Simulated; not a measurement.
Input:

Input:
```yaml
crystal:
  lattice:
    - [0.0, 2.7218479603, 2.7218479603]
    - [2.7218479603, 0.0, 2.7218479603]
    - [2.7218479603, 2.7218479603, 0.0]
  atoms:
    - { symbol: Zn, position: [0.0, 0.0, 0.0] }
    - { symbol: S, position: [0.75, 0.75, 0.75] }
kpoints:
  mp_grid: { grid: [9, 9, 9] }
  band_path:
    path:
      - [[0.0, 0.0, 0.0], [0.5, 0.0, 0.5], [0.625, 0.25, 0.625]]  # Γ-X-U
      - [[0.375, 0.375, 0.75], [0.0, 0.0, 0.0], [0.5, 0.5, 0.5], [0.5, 0.25, 0.75], [0.5, 0.0, 0.5]]  # K-Γ-L-W-X
      - [VBM, CBM]
    npoints: 18
basis: { xc_grid: 2 }
hamiltonian:
  xc: pbe
  pseudopotentials: { paw: { folder: ./paw }, kind: paw }
scf:
  n_extra_bands: 8
  convergence: { dr2_threshold: 0.0000000001 }
  occupations: { method: fixed }
checkpoint: { write: static.run }
output:
  forces: true
  stress: true
  eigenvalues: true
  cutoff_correction: 700 eV
  dos:
    e_range: [-15.0, 12.0]
    de: 0.05
    nscf_kmesh: { grid: [13, 13, 13] }
    projected: { site_lists: { cell: [S, Zn] } }
```

Output (shortened):

```
Pseudopotential: Zn, paw, valence charge 12
Pseudopotential: S, paw, valence charge 6
Functional definition: PBE
Crystal: 2 atoms, lattice volume = 40.329 Å³
Basis set: ecut = 420 eV, 749 PW (Γ), exchange–correlation on 54×54×54 points (8 copies of the dense FFT grid, shifted against one another)
Bands: 17, of which v1, the nominal top of the filled ones, is band 9 counted from 1 (8 counted from 0)
Symmetry: 24 space group operations
Space group: F-43m (ITA 216), of the structure as read, at distance tolerance 3.4e-5 Å
k-points: 35 of 729 (time reversal used)
SCF iter   1: F=—  HF=-4222.829501 eV  |F-HF|=—  |Δ(HF+E_count)|=         —  Δρ=4.12e-2  dr2=4.13e-1  ethr=3.10e-3  ⟨swp⟩=4.6  Hψ=3069  notcnv=0  defer=203
preconditioner: auto → none
SCF iter   2: F=—  HF=-4222.747461 eV  |F-HF|=—  |Δ(HF+E_count)|=   8.20e-2  Δρ=1.42e-2  dr2=4.58e-2  ethr=2.29e-3  ⟨swp⟩=2.1  Hψ=1194  notcnv=0  defer=205
SCF iter   3: F=—  HF=-4222.739290 eV  |F-HF|=—  |Δ(HF+E_count)|=   8.17e-3  Δρ=1.03e-2  dr2=2.09e-2  ethr=2.55e-4  ⟨swp⟩=2.0  Hψ=835  notcnv=0  defer=206
SCF iter   4: F=—  HF=-4222.736107 eV  |F-HF|=—  |Δ(HF+E_count)|=   3.18e-3  Δρ=2.39e-3  dr2=1.72e-3  ethr=1.16e-4  ⟨swp⟩=2.0  Hψ=1212  notcnv=0  defer=206
SCF iter   5: F=—  HF=-4222.736021 eV  |F-HF|=—  |Δ(HF+E_count)|=   8.62e-5  Δρ=6.19e-4  dr2=8.76e-5  ethr=9.58e-6  ⟨swp⟩=2.4  Hψ=804  notcnv=0  defer=206
SCF iter   6: F=—  HF=-4222.736058 eV  |F-HF|=—  |Δ(HF+E_count)|=   3.75e-5  Δρ=8.48e-5  dr2=1.36e-6  ethr=4.87e-7  ⟨swp⟩=2.9  Hψ=830  notcnv=0  defer=151
SCF iter   7: F=—  HF=-4222.736059 eV  |F-HF|=—  |Δ(HF+E_count)|=   3.49e-7  Δρ=9.08e-6  dr2=2.87e-8  ethr=7.55e-9  ⟨swp⟩=2.1  Hψ=732  notcnv=0  defer=113
SCF iter   8: F=—  HF=-4222.736059 eV  |F-HF|=—  |Δ(HF+E_count)|=   7.24e-9  Δρ=9.14e-7  dr2=3.15e-10  ethr=1.59e-10  ⟨swp⟩=2.0  Hψ=766  notcnv=0  defer=113
SCF iter   9: F=-4222.736059 eV  HF=-4222.736059 eV  |F-HF|=4.18e-11  |Δ(HF+E_count)|=  1.28e-10  Δρ=2.88e-7  dr2=1.44e-11  ethr=1.00e-12  ⟨swp⟩=11.3  Hψ=4064  notcnv=0
SCF 1 converged in 9 iterations: F = -4222.736059 eV  dr2 = 1.44e-11
NSCF: frozen V_eff on 16 k-points
NSCF: frozen V_eff on 16 k-points
NSCF: frozen V_eff on 7 k-points
NSCF: frozen V_eff on 2 k-points
NSCF: frozen V_eff on 2 k-points
NSCF: frozen V_eff on 2 k-points
NSCF: frozen V_eff on 2 k-points
NSCF: frozen V_eff on 2 k-points
NSCF: frozen V_eff on 129 k-points
NSCF: frozen V_eff on 84 k-points
SCF converged after 9 iterations
Free energy (F): -4222.736059 eV
Harris-Foulkes:  -4222.736059 eV  (|F-HF|=4.18e-11)
Internal energy: -4222.736059 eV  (E = F + TS)
E sigma→0 (E₀):  -4222.736059 eV
Estimated correction to a cutoff of 700 eV: -0.005206 eV
Fermi energy:    5.489343 eV
--- Per-component energies (eV) ---
  E_band       = 1.015869
  E_kinetic    = 252.596415
  E_local      = -2281.668982  (includes V_loc(G=0)·N_el)
  E_nonlocal   = 854.874548
  E_hartree    = 869.344010
  E_xc         = -167.099014
  E_vxc        = -133.387373  (∫ρ·V_xc dr)
  E_paw        = -2506.543227  (= ΣΔE_a)
  E_vpaw       = -430.086298  (= ΣTr[D̂ρ^β])
  E_aug_tail   = -0.000270  (compensation charges beyond the density's cutoff)
  E_ewald      = -1244.239539
  E_smearing   =  0.000000  (= −TS)
  E_closure    =  0.000000  (closes the sum)
  Σ components = -4222.736059   (vs F -4222.736059, Δ=0.00e0)
  [band-id]    e_kinetic+e_local+e_nonlocal+2·e_hartree+e_vxc+e_vpaw+e_augmentation_tail = 1.016060   (vs E_band 1.015869, Δ=1.92e-4)
--- Forces (eV/Å), atoms counted from 1 ---
  atom   1  Zn     0.00000000     0.00000000     0.00000000
  atom   2  S      0.00000000     0.00000000     0.00000000
  max |Σ_I F_I| component: 3.70e-17 eV/Å
--- Stress (GPa, compression-positive) ---
       -0.001227       0.000000       0.000000
        0.000000      -0.001227       0.000000
        0.000000       0.000000      -0.001227
  P = ⅓ Tr σ = -0.0012 GPa (-0.012 kbar)
--- Band table (eV; the first three rows and the last of 35) ---
  k-point 0: bands = ["-7.5098", "-0.7644", "-0.7644", "-0.7644", "-0.2910", "-0.2910", "5.4893", "5.4893", "5.4893", "7.5003", "11.8733", "11.8733", "11.8733", "17.0937", "17.0937", "17.2178", "19.9530"]
  k-point 1: bands = ["-7.4199", "-0.7628", "-0.7485", "-0.7485", "-0.2925", "-0.2925", "4.5681", "5.3754", "5.3754", "8.2083", "11.7683", "12.0724", "12.0724", "16.6156", "16.6156", "17.9018", "19.3752"]
  k-point 2: bands = ["-7.1775", "-0.7310", "-0.7107", "-0.7107", "-0.2913", "-0.2913", "3.0775", "5.1104", "5.1104", "8.8450", "12.1211", "12.4267", "12.4267", "16.2838", "16.2838", "17.7799", "20.5713"]
  k-point 34: bands = ["-6.3333", "-0.6342", "-0.5156", "-0.3597", "-0.3022", "0.0426", "1.0348", "2.6932", "3.2014", "11.0549", "11.3073", "12.9543", "14.4527", "17.1228", "18.9393", "20.1818", "20.9298"]
```

Cost: roughly 13 core-seconds on shared cores.

Symmetry was held in the PBE relaxation.

Potentials: the earlier of the program's two PAW sets.

The program is a plane-wave DFT code.
